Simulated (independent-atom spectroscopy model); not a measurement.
**X-ray reflectivity of WO₃ / CuO / Si**

Model calculation of the specular X-ray reflectivity by Parratt recursion with Névot-Croce roughness and Henke factors; no beam divergence or background; θ is the grazing angle of incidence, not 2θ. Photon energy 8047.8 eV; layers from the top.

```csv
layer,density (g/cm³),thickness (nm),roughness of its top (nm)
WO₃,6.64,8.6,0.27
CuO,5.48,9.87,0.11
Si,2.33,substrate,0.24
```

```csv
θ (°),log₁₀ R
0.1,-0.02
0.15,-0.03
0.2,-0.04
0.25,-0.07
0.3,-0.14
0.35,-0.45
0.4,-1.38
0.45,-1.16
0.5,-1.34
0.55,-2.05
0.6,-2.49
0.65,-2.07
0.7,-2.18
0.75,-2.71
0.8,-2.97
0.85,-2.56
0.9,-2.52
0.95,-2.85
1,-3.58
1.05,-3.39
1.1,-3.08
1.15,-3.19
1.2,-3.71
1.25,-3.92
1.3,-3.43
1.35,-3.31
1.4,-3.54
1.45,-4.14
1.5,-4.23
1.55,-3.82
1.6,-3.81
1.65,-4.20
1.7,-4.81
1.75,-4.21
1.8,-3.94
1.85,-4.02
1.9,-4.45
1.95,-4.93
2,-4.48
2.05,-4.32
```

The reflectivity stays below one half from 0.35° on. Away from its ends the grid shows 8 minima deeper than 0.02 in log₁₀ R, and log₁₀ R is -4.3 at 2.05°.
